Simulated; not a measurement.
A run. Input:

Input:
```yaml
crystal:
  lattice:
    - [0.0, 1.92, 1.92]
    - [1.92, 0.0, 1.92]
    - [1.92, 1.92, 0.0]
  atoms:
    - { symbol: Ir, position: [0.0, 0.0, 0.0] }
kpoints:
  mp_grid: { grid: [15, 15, 15] }
hamiltonian:
  xc: r2scan
  dispersion: d4
  pseudopotentials: { kind: paw }
scf:
  occupations: { method: gaussian, width: 0.1 }
relax:
  f_tol: 0.02
  max_steps: 150
  cell: {}
output: { eigenvalues: true }
```

Output (shortened):

```
Pseudopotential: Ir, paw, valence charge 17
Functional definition: r2SCAN
Crystal: 1 atoms, lattice volume = 14.156 Å³
Basis set: ecut = 500 eV, 339 PW (Γ), exchange–correlation on 80×80×80 points (64 copies of the dense FFT grid, shifted against one another)
Bands: 13, of which v1, the nominal top of the filled ones, is band 9 counted from 1 (8 counted from 0)
Symmetry: 48 space group operations
Space group: Fm-3m (ITA 225), of the structure as read, at distance tolerance 2.4e-5 Å
k-points: 120 of 3375
SCF iter   1: F=—  HF=-11949.002250 eV  |F-HF|=—  |Δ(HF+E_count)|=         —  Δρ=1.10e-2  dr2=7.28e-3  dr2_τ=3.76e-2  ethr=1.77e-3  ⟨swp⟩=5.0  Hψ=9018  notcnv=0
preconditioner: auto → none
SCF iter   2: F=—  HF=-11949.029033 eV  |F-HF|=—  |Δ(HF+E_count)|=   2.68e-2  Δρ=5.25e-3  dr2=8.69e-4  dr2_τ=4.21e-4  ethr=4.28e-5  ⟨swp⟩=2.0  Hψ=3547  notcnv=0  defer=50
SCF iter   3: F=—  HF=-11949.029719 eV  |F-HF|=—  |Δ(HF+E_count)|=   6.85e-4  Δρ=1.57e-3  dr2=7.33e-5  dr2_τ=2.59e-5  ethr=5.11e-6  ⟨swp⟩=2.2  Hψ=1847  notcnv=0  defer=50
SCF iter   4: F=—  HF=-11949.029790 eV  |F-HF|=—  |Δ(HF+E_count)|=   7.08e-5  Δρ=1.31e-4  dr2=8.32e-7  dr2_τ=9.30e-8  ethr=4.31e-7  ⟨swp⟩=2.2  Hψ=2191  notcnv=0  defer=50
iter 5 did not close the SCF: its close was put off for the readings that it lacked (scf_convergence_deferred on its scf_iter line)
SCF iter   5: F=-11949.029790 eV  HF=-11949.029790 eV  |F-HF|=3.38e-9  |Δ(HF+E_count)|=   8.07e-7  Δρ=3.24e-5  dr2=8.98e-8  dr2_τ=1.29e-8  ethr=4.90e-9  ⟨swp⟩=2.1  Hψ=2302  notcnv=0  defer=50
SCF iter   6: F=-11949.029790 eV  HF=-11949.029790 eV  |F-HF|=1.22e-9  |Δ(HF+E_count)|=   2.70e-8  Δρ=9.89e-6  dr2=9.06e-9  dr2_τ=8.64e-10  ethr=5.28e-10  ⟨swp⟩=3.6  Hψ=5784  notcnv=0
SCF 1 converged in 6 iterations: F = -11949.029790 eV  dr2 = 9.06e-9
relax step   1: F+E_penalty+E_count = -11949.02979036 eV  Δ(F+E_penalty+E_count) = +0.000e0 eV  max|allowed force component| = 0.000e0 eV/Å  Δτ_max = 0.0000 Å  P = -1.522 GPa  Ω = 14.156 Å³  (6 SCF iters, dr2 threshold 1.00e-7 eV, accepted)
Crystal: 1 atoms, lattice volume = 13.996 Å³
iter 1 solved again at ethr=3.51e-7 eV; its pass at ethr=3.10e-3 eV (dr2=5.97e-5 eV) is discarded
SCF iter   1: F=—  HF=-11949.025309 eV  |F-HF|=—  |Δ(HF+E_count)|=         —  Δρ=6.97e-4  dr2=5.76e-5  dr2_τ=4.75e-3  ethr=3.51e-7  ⟨swp⟩=2.0  Hψ=10390  notcnv=0
preconditioner: auto → none
SCF iter   2: F=—  HF=-11949.029238 eV  |F-HF|=—  |Δ(HF+E_count)|=   3.93e-3  Δρ=4.66e-4  dr2=2.45e-5  dr2_τ=1.08e-5  ethr=3.39e-7  ⟨swp⟩=2.0  Hψ=2599  notcnv=0
SCF iter   3: F=—  HF=-11949.029232 eV  |F-HF|=—  |Δ(HF+E_count)|=   5.81e-6  Δρ=2.19e-4  dr2=3.83e-6  dr2_τ=8.19e-7  ethr=1.44e-7  ⟨swp⟩=2.2  Hψ=2180  notcnv=0
SCF iter   4: F=—  HF=-11949.029236 eV  |F-HF|=—  |Δ(HF+E_count)|=   3.46e-6  Δρ=1.14e-4  dr2=1.74e-6  dr2_τ=2.01e-7  ethr=2.25e-8  ⟨swp⟩=2.0  Hψ=2478  notcnv=0
SCF iter   5: F=—  HF=-11949.029235 eV  |F-HF|=—  |Δ(HF+E_count)|=   4.59e-7  Δρ=4.77e-5  dr2=3.03e-7  dr2_τ=1.55e-8  ethr=1.02e-8  ⟨swp⟩=2.0  Hψ=2165  notcnv=0
SCF iter   6: F=-11949.029235 eV  HF=-11949.029235 eV  |F-HF|=2.03e-8  |Δ(HF+E_count)|=   8.89e-8  Δρ=1.51e-5  dr2=3.01e-8  dr2_τ=2.02e-9  ethr=5.88e-10  ⟨swp⟩=4.0  Hψ=4830  notcnv=0
SCF 2 converged in 6 iterations: F = -11949.029235 eV  dr2 = 3.01e-8
relax step   2: F+E_penalty+E_count = -11949.02923493 eV  Δ(F+E_penalty+E_count) = +5.554e-4 eV  max|allowed force component| = 0.000e0 eV/Å  Δτ_max = 0.0000 Å  P = +2.923 GPa  Ω = 13.996 Å³  energy of the carried Pulay correction = +1.180e-4 eV  (6 SCF …
Crystal: 1 atoms, lattice volume = 14.101 Å³
iter 1 solved again at ethr=1.58e-7 eV; its pass at ethr=3.10e-3 eV (dr2=2.68e-5 eV) is discarded
SCF iter   1: F=—  HF=-11949.028333 eV  |F-HF|=—  |Δ(HF+E_count)|=         —  Δρ=4.87e-4  dr2=2.91e-5  dr2_τ=2.06e-3  ethr=1.58e-7  ⟨swp⟩=2.0  Hψ=10054  notcnv=0
preconditioner: auto → none
SCF iter   2: F=—  HF=-11949.030103 eV  |F-HF|=—  |Δ(HF+E_count)|=   1.77e-3  Δρ=3.49e-4  dr2=1.45e-5  dr2_τ=6.04e-6  ethr=1.58e-7  ⟨swp⟩=2.0  Hψ=2598  notcnv=0
SCF iter   3: F=—  HF=-11949.030098 eV  |F-HF|=—  |Δ(HF+E_count)|=   5.57e-6  Δρ=1.62e-4  dr2=2.39e-6  dr2_τ=4.78e-7  ethr=8.52e-8  ⟨swp⟩=2.2  Hψ=2154  notcnv=0
SCF iter   4: F=—  HF=-11949.030103 eV  |F-HF|=—  |Δ(HF+E_count)|=   4.93e-6  Δρ=9.10e-5  dr2=1.12e-6  dr2_τ=1.30e-7  ethr=1.40e-8  ⟨swp⟩=2.0  Hψ=2478  notcnv=0
SCF iter   5: F=—  HF=-11949.030098 eV  |F-HF|=—  |Δ(HF+E_count)|=   4.57e-6  Δρ=4.09e-5  dr2=2.27e-7  dr2_τ=1.11e-8  ethr=6.58e-9  ⟨swp⟩=2.0  Hψ=2100  notcnv=0
SCF iter   6: F=—  HF=-11949.030098 eV  |F-HF|=—  |Δ(HF+E_count)|=   6.58e-8  Δρ=1.40e-5  dr2=2.64e-8  dr2_τ=1.73e-9  ethr=1.33e-9  ⟨swp⟩=2.6  Hψ=2341  notcnv=0
SCF iter   7: F=—  HF=-11949.030098 eV  |F-HF|=—  |Δ(HF+E_count)|=   6.90e-9  Δρ=5.89e-6  dr2=4.60e-9  dr2_τ=4.45e-10  ethr=1.55e-10  ⟨swp⟩=2.0  Hψ=2064  notcnv=0
SCF iter   8: F=—  HF=-11949.030098 eV  |F-HF|=—  |Δ(HF+E_count)|=   1.25e-9  Δρ=1.66e-6  dr2=3.60e-10  dr2_τ=3.66e-11  ethr=2.70e-11  ⟨swp⟩=2.6  Hψ=2245  notcnv=0
SCF iter   9: F=-11949.030098 eV  HF=-11949.030098 eV  |F-HF|=3.64e-12  |Δ(HF+E_count)|=  1.07e-10  Δρ=2.04e-7  dr2=5.25e-12  dr2_τ=5.43e-13  ethr=1.00e-12  ⟨swp⟩=4.1  Hψ=7062  notcnv=0
SCF 3 converged in 9 iterations: F = -11949.030098 eV  dr2 = 5.25e-12
relax step   3: F+E_penalty+E_count = -11949.03009800 eV  Δ(F+E_penalty+E_count) = -3.076e-4 eV  max|allowed force component| = 0.000e0 eV/Å  Δτ_max = 0.0000 Å  P = -0.023 GPa  Ω = 14.101 Å³  energy of the carried Pulay correction = +4.057e-5 eV  (9 SCF iters, accepted)
Crystal: 1 atoms, lattice volume = 14.101 Å³
iter 1 solved again at ethr=2.52e-9 eV; its pass at ethr=3.10e-3 eV (dr2=4.28e-7 eV) is discarded
SCF iter   1: F=—  HF=-11949.030057 eV  |F-HF|=—  |Δ(HF+E_count)|=         —  Δρ=1.43e-5  dr2=3.49e-9  dr2_τ=4.70e-8  ethr=2.52e-9  ⟨swp⟩=3.5  Hψ=13231  notcnv=0
preconditioner: auto → none
SCF iter   2: F=—  HF=-11949.030057 eV  |F-HF|=—  |Δ(HF+E_count)|=   3.81e-9  Δρ=6.87e-6  dr2=7.65e-10  dr2_τ=9.18e-10  ethr=2.05e-11  ⟨swp⟩=2.4  Hψ=2467  notcnv=0
SCF iter   3: F=—  HF=-11949.030057 eV  |F-HF|=—  |Δ(HF+E_count)|=  6.91e-10  Δρ=9.48e-7  dr2=8.05e-11  dr2_τ=4.17e-11  ethr=4.50e-12  ⟨swp⟩=2.5  Hψ=2095  notcnv=0
SCF iter   4: F=-11949.030057 eV  HF=-11949.030057 eV  |F-HF|=0.00e0  |Δ(HF+E_count)|=  1.64e-11  Δρ=2.33e-7  dr2=2.05e-12  dr2_τ=1.26e-12  ethr=1.00e-12  ⟨swp⟩=3.2  Hψ=6447  notcnv=0
SCF 4 converged in 4 iterations: F = -11949.030057 eV  dr2 = 2.05e-12
relax step   4: F+E_penalty+E_count = -11949.03005718 eV  Δ(F+E_penalty+E_count) = +4.082e-5 eV  max|allowed force component| = 0.000e0 eV/Å  Δτ_max = 0.0000 Å  P = -0.025 GPa  Ω = 14.101 Å³  stress off target by 2.51e-2 GPa  SCF on the basis re-selected at …
basis re-selected at this cell: Δ(F+E_penalty+E_count) = +4.082e-5 eV, ΔP = -0.002 GPa vs the last step
SCF converged after 4 iterations
Stability not checked: this state was not tested for a lower state beside it, because too few of the mixer's solves of this state at the end of the SCF gave a …
Free energy (F): -11949.030057 eV
Harris-Foulkes:  -11949.030057 eV  (|F-HF|=0.00e0)
Internal energy: -11949.025279 eV  (E = F + TS)
E sigma→0 (E₀):  -11949.027668 eV
Entropy (-TS):   -0.004779 eV (-4.779 meV/atom)
Fermi energy:    25.747992 eV
--- Per-component energies (eV) ---
  E_band       = -99.174100
  E_kinetic    = 623.811468
  E_local      = -1062.299234  (includes V_loc(G=0)·N_el)
  E_nonlocal   = 73.933618
  E_hartree    = 409.082383
  E_xc         = -255.617643
  E_vxc        = -333.785680  (∫ρ·V_xc dr)
  E_paw        = -9249.724771  (= ΣΔE_a)
  E_vpaw       = -239.713312  (= ΣTr[D̂ρ^β])
  E_aug_tail   = -0.000013  (compensation charges beyond the density's cutoff)
  E_vtau       = 20.714326  (kinetic-family band-sum trace: ∫τ·v_τ [+ j·A + Jᵃ·Aᵃ] dr)
  E_ewald      = -2487.595150
  E_disp       = -0.299043  (pairwise vdW)
  E_core_change = -0.316894  (= ΣΔE_core)
  E_smearing   = -0.004779  (= −TS)
  E_closure    = 0.000000  (closes the sum)
  Σ components = -11949.030057   (vs F -11949.030057, Δ=0.00e0)
  [band-id]    e_kinetic+e_local+e_nonlocal+2·e_hartree+e_vxc+e_vpaw+e_augmentation_tail+e_vtau = -99.174062   (vs E_band -99.174100, Δ=3.81e-5)
--- Forces (eV/Å), atoms counted from 1 ---
  atom   1  Ir     0.00000000     0.00000000     0.00000000
  max |Σ_I F_I| component: 0.0 eV/Å
--- Stress (GPa, compression-positive) ---
       -0.025090       0.000000       0.000000
        0.000000      -0.025090       0.000000
        0.000000       0.000000      -0.025090
  P = ⅓ Tr σ = -0.0251 GPa (-0.251 kbar)
--- Band table (eV; the first three rows and the last of 120) ---
  k-point 0: bands = ["-69.2696", "-25.0948", "-25.0948", "-25.0948", "14.1409", "21.6609", "21.6609", "21.6609", "24.3893", "24.3893", "39.9311", "45.7455", "45.7455"]
  k-point 1: bands = ["-69.2663", "-25.1334", "-25.1000", "-25.1000", "14.3494", "21.5490", "21.7498", "21.7498", "24.3319", "24.3319", "40.2890", "44.8606", "46.0893"]
  k-point 2: bands = ["-69.2570", "-25.2420", "-25.1148", "-25.1148", "14.9413", "21.2845", "21.9635", "21.9635", "24.2317", "24.2317", "41.2247", "43.1696", "47.0809"]
  k-point 119: bands = ["-69.1685", "-25.6834", "-25.6445", "-25.4105", "19.1703", "20.2564", "20.9498", "23.8306", "27.1592", "33.7197", "34.9206", "36.0318", "39.9004"]
--- Relaxed structure (3 steps of the walk, 2 accepted, 1 SCFs on fresh bases) ---
  F+E_penalty+E_count = -11949.03005718 eV   max|allowed force component| = 0.000e0 eV/Å   (the final SCF, on the basis selected at the relaxed cell)
  cell:  # Å, volume = 14.1006 Å³
    - [0.0, 1.9175037647078566, 1.9175037647078566]
    - [1.9175037647078566, 0.0, 1.9175037647078566]
    - [1.9175037647078566, 1.9175037647078566, 0.0]
  atoms:
    - { symbol: Ir, position: [0.0, 0.0, 0.0] }
```

Cost: very roughly 18 core-seconds on shared cores.

Symmetry was held in the r²SCAN+D4 relaxation. The run is not spin-polarised. The pairwise dispersion correction was not fitted to metals. Scalar-relativistic: spin–orbit coupling is off unless named, which matters more the heavier the elements.

Potentials: the later of the program's two PAW sets.

The program is a plane-wave DFT code.
